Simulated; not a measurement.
HgS (wurtzite, P6_3mc) at seven volumes, the unnamed program at the HSE06 level (PAW), shape and atoms relaxed at each. One row is withheld.

```
V (Å³/atom)  P (GPa)  gap on the k-mesh (eV)
-----------  -------  ----------------------
23.642             ?                       ?
24.422          4.23                    0.55
25.201          1.94                    0.50
25.981          0.00                    0.44
26.760         -1.63                    0.39
27.540         -2.99                    0.34
28.319         -4.14                    0.28
```

### Question
Fit the shown pressures and predict the withheld one.

### Answer
Third-order Birch–Murnaghan: P = (3/2)B₀(x^(7/2) − x^(5/2))[1 + (3/4)(B′ − 4)(x − 1)] with x = (V₀/V)^(2/3). Least squares on the six rows gives V₀ = 25.981 Å³/atom, B₀ = 58.99 GPa, B′ = 4.77. At V = 23.642, x = 1.0649 and P = 6.97 GPa. The run itself gave 6.96 GPa.

### Question
Do the same for the gap.

### Answer
A parabola in y = ln(V/V₀) gives E_g = 0.44 + (-1.8)y + (-1)y² eV; at y = -0.0943 that is 0.60 eV. The run gave 0.60 eV.

The cell is a constructed one: a structure type filled with these elements; the Crystallography Open Database copy checked does not list it. COD files the formula under space group No. 152, 154, 166, 216. Its standing as an ambient phase is unchecked. Symmetry was held in the HSE06 relaxation; its stability against distortions is not shown here. Spin–orbit coupling is left out wherever it is not named.

Potentials: the later of the program's two PAW sets.
